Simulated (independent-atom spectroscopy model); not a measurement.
**X-ray reflectivity of Bi₂Se₃ / MgO**

Simulated: specular X-ray reflectivity by Parratt recursion with Névot-Croce roughness and Henke factors; no beam divergence or background; θ is the grazing angle of incidence, not 2θ. Photon energy 8047.8 eV; layers from the top.

```tsv
layer	density (g/cm³)	thickness (nm)	roughness of its top (nm)
Bi₂Se₃	6.74	3.04	0.4
MgO	3.58	substrate	0.81
```

```csv
θ (°),log₁₀ R
0.1,-0.02
0.15,-0.03
0.2,-0.05
0.25,-0.08
0.3,-0.67
0.35,-1.05
0.4,-1.30
0.45,-1.50
0.5,-1.67
0.55,-1.82
0.6,-1.97
0.65,-2.11
0.7,-2.25
0.75,-2.38
0.8,-2.52
0.85,-2.65
0.9,-2.78
0.95,-2.92
1,-3.05
1.05,-3.19
1.1,-3.32
1.15,-3.46
1.2,-3.59
1.25,-3.71
1.3,-3.83
1.35,-3.93
1.4,-4.03
1.45,-4.12
1.5,-4.20
1.55,-4.27
1.6,-4.34
1.65,-4.40
1.7,-4.46
1.75,-4.52
1.8,-4.58
1.85,-4.64
1.9,-4.70
1.95,-4.76
2,-4.83
2.05,-4.90
2.1,-4.97
2.15,-5.04
2.2,-5.11
2.25,-5.18
2.3,-5.26
2.35,-5.33
2.4,-5.41
2.45,-5.48
2.5,-5.55
2.55,-5.63
```

The reflectivity stays below one half from 0.3° on. Away from its ends the grid shows no minima deeper than 0.02 in log₁₀ R, and log₁₀ R is -5.6 at 2.55°.
